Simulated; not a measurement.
A starting guess for Al2Cu:

```yaml
crystal:
  lattice:
    - [0.00000, 4.24000, 4.29500]
    - [2.48000, 0.00000, 4.29500]
    - [2.48000, 4.24000, 0.00000]
  atoms:
    - { symbol: Cu, position: [0.75000, 0.75000, 0.75000] }
    - { symbol: Cu, position: [0.25000, 0.25000, 0.25000] }
    - { symbol: Al, position: [0.16667, 0.16667, 0.83333] }
    - { symbol: Al, position: [0.83333, 0.83333, 0.16667] }
    - { symbol: Al, position: [0.33333, 0.66667, 0.33333] }
    - { symbol: Al, position: [0.66667, 0.33333, 0.66667] }
```

### Question
What pressure and largest force component does the unnamed program at the PBE level (PAW) find here?

### Answer
-0.4 GPa and 0.38 eV/Å.

### Question
Cell and atoms are relaxed under the start's symmetry. What changes?

### Answer
The volume shrinks by 1.0 % and the energy changes by -11 meV/atom; space group I4/mcm (from Fmmm). Structure at the end of this first relaxation, on a 9×9×9 k-mesh:
```yaml
crystal:
  lattice:
    - [0.00000, 4.29878, 4.29904]
    - [2.41977, 0.00000, 4.29904]
    - [2.41977, 4.29878, 0.00000]
  atoms:
    - { symbol: Cu, position: [0.75000, 0.75000, 0.75000] }
    - { symbol: Cu, position: [0.25000, 0.25000, 0.25000] }
    - { symbol: Al, position: [0.15795, 0.15795, 0.84205] }
    - { symbol: Al, position: [0.84205, 0.84205, 0.15795] }
    - { symbol: Al, position: [0.34204, 0.65796, 0.34204] }
    - { symbol: Al, position: [0.65796, 0.34204, 0.65796] }
```

The cell was relaxed with PBE under the symmetry of its start. No spin polarisation was allowed.

Potentials: the later of the program's two PAW sets.
